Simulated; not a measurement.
GeO₂ (rutile, P4_2/mnm), plane-wave PAW PBEsol, all energies at zero smearing, with the estimated change up to a 700 eV cutoff added, with one set of potentials and settings (totals compare only within such a set). Cell of 6 atoms (2 Ge, 4 O): -10750.641 eV.

```csv
element,reference phase,E (eV/atom)
Ge,"Fd-3m, 2 atoms in the cell",-4253.5039
O,"C2/m, 4 atoms in the cell, spin-polarised",-558.3609
```

Formation energy per atom, worked out: (-10750.641 − 2×(-4253.5039) − 4×(-558.3609))/6 = -1.698 eV/atom (-164 kJ per mol of atoms), at 0 K, without zero-point energy or fitted corrections.

The PBEsol relaxation kept the symmetry of its start; phonons on a q-mesh show no instability. The references are the lowest solids computed at this level, not always the standard phases (solids in place of the gases).

Potentials: the earlier of the program's two PAW sets. The files were generated under PBE; for other functionals the program regenerates the frozen cores, and for LDA and PBEsol the local potential too.
